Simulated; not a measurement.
## CdHg5Te6 and its competing phases

The calculation used DFT PBE, scalar-relativistic, plane waves, PAW. Settings: cutoff 420 eV, Γ-centred meshes spaced at most about 0.3 Å⁻¹, and about 0.25 Å⁻¹ or finer for metals (2π included), Gaussian smearing. No spin polarisation.

Energies over the elements count from the elements' standard structures at the same level, with no fitted energy shifts. The references include crystalline Hg.

All energies are static (0 K, no zero-point motion). These runs have no spin–orbit coupling, which can matter for Hg and Te. The reference form of Te is held partly by dispersion forces, which this level lacks.

The competitors are the elements and 10 reference phases of this chemical system (from databases or known types, among them Cd2Hg, Cd3Hg, CdHg, CdHg2, CdHg3, CdHgTe2, CdTe, CdTe2), relaxed at the same level; other known phases may be missing.

The candidate was reached from: Cd and Hg ordered on rock salt sites.

```xyz
12
Lattice="3.0631 -9.2538 0.0000 3.0631 9.2538 0.0000 0.0000 0.0000 6.1209" Properties=species:S:1:pos:R:3 pbc="T T T"
Cd    0.0000    0.0000    0.0000
Hg    3.0631    6.1745    3.0605
Hg    3.0631    3.0786    0.0000
Hg    3.0631    0.0000    3.0605
Hg    3.0631   -3.0786    0.0000
Hg    3.0631   -6.1745    3.0605
Te    3.0631   -3.1005    3.0605
Te    3.0631   -6.2248    0.0000
Te    0.0000    0.0000    3.0605
Te    3.0631    6.2248    0.0000
Te    3.0631    3.1005    3.0605
Te    3.0631    0.0000    0.0000
```

Q: Is it stable, and against what?

A: Not stable. Its formation energy is -0.067 eV/atom. The lowest competing mixture at this composition is this:

```json
{"phase": "CdTe", "space group": "F-43m (No. 216)", "source": "COD", "share of atoms": "0.1667", "ΔE_f (eV/atom)": "-0.464"}
{"phase": "HgTe", "space group": "F-43m (No. 216)", "source": "Materials Project", "share of atoms": "0.8333", "ΔE_f (eV/atom)": "-0.175"}
```

The mixture lies at -0.223 eV/atom, and the candidate lies 156 meV/atom above it. The candidate matches no cell in the subsets of the Crystallography Open Database and the Materials Project at hand. It is metastable at best. Whether it is a true minimum wasn't tested by phonons.
